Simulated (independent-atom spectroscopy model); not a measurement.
NaFeF₃: neutron scattering length density

Material: NaFeF₃, density 3.777 g/cm³ (from a cell in the Crystallography Open Database). Computed from tabulated neutron scattering lengths and cross sections; absorption goes as the wavelength, and magnetic scattering is left out.

Wavelength 1.798 Å.

- Scattering length density: 5.03 × 10⁻⁶ Å⁻²
- Critical q: 0.0159 Å⁻¹
- Absorption coefficient: 0.0522 cm⁻¹
- Incoherent coefficient: 0.0339 cm⁻¹
- N × coherent cross section (no crystal structure): 0.417 cm⁻¹
- 1/e length, absorption and incoherent: 116 mm
- X-ray scattering length density at Cu Kα (rₑNΣf₁, Henke): 29.8 × 10⁻⁶ Å⁻²
